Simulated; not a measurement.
An input:

Input:
```yaml
crystal:
  lattice:
    - [0.0, 2.7174025381, 2.7174025381]
    - [2.7174025381, 0.0, 2.7174025381]
    - [2.7174025381, 2.7174025381, 0.0]
  atoms:
    - { symbol: Ca, position: [0.0, 0.0, 0.0] }
kpoints:
  mp_grid: { grid: [13, 13, 13] }
  band_path:
    path:
      - [[0.0, 0.0, 0.0], [0.5, 0.0, 0.5], [0.625, 0.25, 0.625]]  # Γ-X-U
      - [[0.375, 0.375, 0.75], [0.0, 0.0, 0.0], [0.5, 0.5, 0.5], [0.5, 0.25, 0.75], [0.5, 0.0, 0.5]]  # K-Γ-L-W-X
    npoints: 18
basis: { xc_grid: 2 }
hamiltonian:
  xc: pbe
  dispersion: d3bj
  pseudopotentials: { paw: { folder: ./paw }, kind: paw }
scf:
  n_extra_bands: 8
  convergence: { dr2_threshold: 0.0000000001 }
  occupations: { method: gaussian, width: 0.1 }
checkpoint: { write: metal.run }
output:
  forces: true
  stress: true
  eigenvalues: true
  cutoff_correction: 700 eV
  dos:
    e_range: [-15.0, 12.0]
    de: 0.05
    nscf_kmesh: { grid: [20, 20, 20] }
    projected: { site_lists: { cell: [Ca] } }
```

How many symmetry operations and irreducible k-points will the run report?

48 operations, 84 of 2197 k-points.

With a cutoff of 420 eV, how many plane waves at Γ?

749.

It took around 7 core-seconds (rough) on shared server cores.

Space group Fm-3m (fcc (Cu type)). The cell was relaxed with PBE+D3(BJ) under the symmetry of its start. The pairwise dispersion correction was not fitted to metals.

Potentials: the earlier of the program's two PAW sets.

The program is a plane-wave DFT code.
